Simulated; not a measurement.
# Bi₂S₃, one structure, two calculations

Cell: a Materials Project structure (computed, not necessarily an observed phase), its atoms then relaxed with PBE in this cell.

Space group Pnma (No. 62); a = 11.5936, b = 3.9978, c = 11.1606 Å.

```
site  Wyckoff  site symmetry       x       y       z
 Bi1       4c            .m.  0.0174  0.2500  0.3260
 Bi5       4c            .m.  0.1581  0.7500  0.0321
  S9       4c            .m.  0.4519  0.7500  0.3703
 S13       4c            .m.  0.1227  0.7500  0.4454
 S17       4c            .m.  0.7133  0.2500  0.3082
```

One atom of each set is listed.

First run. Level of theory: DFT, PBE, plane waves and PAW, scalar-relativistic, 420 eV cutoff, Γ-centred 3×7×3 k-points, Fermi–Dirac smearing 0.01 eV.

| site | V_zz (10²¹ V/m²) | η |
| --- | --- | --- |
| Bi1 | -9.49 | 0.80 |
| Bi5 | -19.75 | 0.12 |
| S9 | 4.61 | 0.90 |
| S13 | -8.96 | 0.21 |
| S17 | -2.91 | 0.34 |

Second run. The same atoms and settings, except that the functional is r2SCAN and the cutoff is 500 eV.

(1) What does the second run give?

## Answers

(1) 

```tsv
site	V_zz	η	change of V_zz
Bi1	-10.89	0.83	-1.40
Bi5	-22.6	0.11	-2.89
S9	4.99	0.80	+0.38
S13	-9.05	0.23	-0.09
S17	-3.04	0.24	-0.13
```

The largest change of V_zz is on Bi5, from -19.75 to -22.6. In per cent, |V_zz| changes by +15 on Bi, +1 to +8 on S (all sites that start above 0.5).

Spin–orbit coupling is left out, which by the program's warning shifts gradients at and beside heavy atoms such as Bi by some per cent, and by up to a factor of two.

Timing: of two timed runs behind this (inputs of 20 atoms), the shorter took 64 s of wall time and the longer 85 s, on 4 threads of Arm Neoverse V1. Launch command: `dft run input.yaml --threads 4 --pin off --max-ram 8192MiB --backend cpu --events-out ev --progress --plain --runs-dir out`. The hosts were shared, so the times are rough. The program was a development build.
